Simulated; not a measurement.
WOF4 in space group I4 (No. 79; W on 2a, O on 2a, F on 8c) at seven volumes, LDA in a plane-wave PAW code, shape and atoms relaxed at each. One row is withheld.

| V (Å³/atom) | P (GPa) | gap on the k-mesh (eV) |
|---|---|---|
| 11.568 | 2.85 | 4.38 |
| 11.950 | 1.58 | 4.43 |
| 12.331 | 0.65 | 4.48 |
| 12.712 | 0.00 | 4.53 |
| 13.094 | ? | ? |
| 13.475 | -0.77 | 4.59 |
| 13.857 | -0.99 | 4.60 |

Task: Fit the shown pressures and predict the withheld one.

Result: Third-order Birch–Murnaghan: P = (3/2)B₀(x^(7/2) − x^(5/2))[1 + (3/4)(B′ − 4)(x − 1)] with x = (V₀/V)^(2/3). Least squares on the six rows gives V₀ = 12.706 Å³/atom, B₀ = 18.83 GPa, B′ = 10.88. At V = 13.094, x = 0.9801 and P = -0.48 GPa. The run itself gave -0.46 GPa.

Task: Do the same for the gap.

Result: A parabola in y = ln(V/V₀) gives E_g = 4.53 + (1.2)y + (-4)y² eV; at y = 0.0301 that is 4.56 eV. The run gave 4.56 eV.

The workflow started from a Materials Project entry (that database holds measured and hypothetical structures alike); the Crystallography Open Database copy checked does not list it. Whether it is the stable phase at ambient conditions was not checked. The cell was relaxed with LDA under the symmetry of its start; whether a distortion lowers the energy is not shown. The run is not spin-polarised. No Hubbard U is applied. A crystal of weakly bound chains computed without a dispersion correction: the cell and the soft elastic constants depend strongly on that. Scalar-relativistic: spin–orbit coupling is off unless named, which matters more the heavier the elements.

Potentials: the later of the program's two PAW sets.
